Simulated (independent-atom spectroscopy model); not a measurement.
**Rb₂CuBr₂Cl₂: ion backscattering**

Material: Rb₂CuBr₂Cl₂, density 3.617 g/cm³ (from a cell in the Crystallography Open Database). Simulated ion backscattering from a thin film (Rutherford cross sections with L'Ecuyer screening, mean atomic weights, no energy loss or resonances); ideal resolution, and atoms about as light as the ion give no peak.

Input settings:

```yaml
task: "rbs"
elements: ["Rb", "Cu", "Br", "Cl"]
counts: [2, 1, 2, 2]
density: 3.617   # g/cm^3
ion: "H"
ion_energy: 0.3   # MeV
scattering_angle: 160   # deg
```

Conditions: 0.3 MeV ¹H ions, scattering angle 160°.

```
energy (keV)  assignment  relative intensity  kinematic factor  cross section (b/sr)
       268.7          Cl                21.4            0.8956                  4.39
       282.1          Cu                30.9            0.9404                  12.7
       285.7          Br                89.6            0.9523                  18.4
       286.6          Rb               100.0            0.9553                  20.5
```
